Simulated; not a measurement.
LiF:
```
LiF
1.0
    3.08643     0.00000     0.00000
   -1.54322     2.67293     0.00000
    0.00000     0.00000    26.00000
Li F
1 1
Direct
  0.33333   0.66667   0.50000
  0.66667   0.33333   0.50000
```
Free-standing layer in the xy plane with vacuum along z and no interaction between images.

Relaxed with r²SCAN+D4. Plane-wave PAW r²SCAN+D4 gives a gap of 7.71 eV.

### Question
What gap does HSE06 give on the same cell (PAW)?

### Answer
8.65 eV, 0.93 eV more. The hybrid was solved on a coarser mesh and at special points; its gap is the smallest among all of these.

Cost on shared cores: the r²SCAN+D4 run (SCF on a 12×12×1 mesh, then bands and DOS) about 60 core-seconds (a rough figure), the HSE06 run (SCF on 9×9×1, then a few points) about 4 core-minutes (a rough figure); the tasks are unlike.

Space group P-6m2 (flat honeycomb). The layer was typed in or built on a layer type; whether it exists free-standing was not checked. It is flat by the symmetry kept. The cell was relaxed with r²SCAN+D4 under the symmetry of its start; its stability against distortions is not shown here.

Potentials: the later of the program's two PAW sets.
